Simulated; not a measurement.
All-electron single point on CaLaN2

Structure: CaLaN2 in a generated model structure, strained or displaced out of its symmetry, 8 atoms, 15.56 Å³ an atom.

Lattice vectors (Å):
```
 8.0088  0.0199  0.1573
 0.0099  4.0053 -0.0513
 0.0786 -0.0513  3.8831
```

```json
{"atom": "Ca1", "x": "0.2707", "y": "0.7968", "z (fractional)": "0.5247"}
{"atom": "N2", "x": "0.2640", "y": "0.2764", "z (fractional)": "0.0696"}
{"atom": "N3", "x": "0.5135", "y": "0.7719", "z (fractional)": "0.0382"}
{"atom": "La4", "x": "0.5294", "y": "0.2839", "z (fractional)": "0.5159"}
{"atom": "Ca5", "x": "0.7707", "y": "0.7968", "z (fractional)": "0.5247"}
{"atom": "N6", "x": "0.7640", "y": "0.2764", "z (fractional)": "0.0696"}
{"atom": "N7", "x": "0.0135", "y": "0.7719", "z (fractional)": "0.0382"}
{"atom": "La8", "x": "0.0294", "y": "0.2839", "z (fractional)": "0.5159"}
```

Method: PBE, scalar-relativistic, point nuclei, basis target 0.25 meV an atom; all-electron LAPW (development build of 0.2). Sampling: 1×2×2 (shift 0.5, 0.5, 0.5) k-points, Fermi–Dirac smearing of 0.15 eV. No spin polarisation. The k mesh is very coarse, so the numbers hold for this mesh alone. Atoms are numbered as listed.

Problem. What forces and stress does this run give?

Solution. 
Forces in eV/Å:
```
Ca1  0.599 -0.300 -0.240
N2  -0.293 -0.074  0.775
N3  -0.013 -0.080  0.209
La4 -0.293  0.454 -0.744
Ca5  0.599 -0.300 -0.240
N6  -0.293 -0.074  0.775
N7  -0.013 -0.080  0.209
La8 -0.293  0.454 -0.744
```

Stress tensor (GPa, compression positive), pressure 0.61 GPa:
```
 25.36  -0.14   3.42
 -0.14  25.77  -2.37
  3.42  -2.37 -49.31
```

Cost: the PBE single point behind this (8 atoms in its input) took 32 s (wall time) on one thread (processor not recorded). Launch command: `dft run in.yaml --backend cpu --pin off --plain --threads 1 --events-out e.ndjson --runs-dir o`. The host was shared with other jobs.
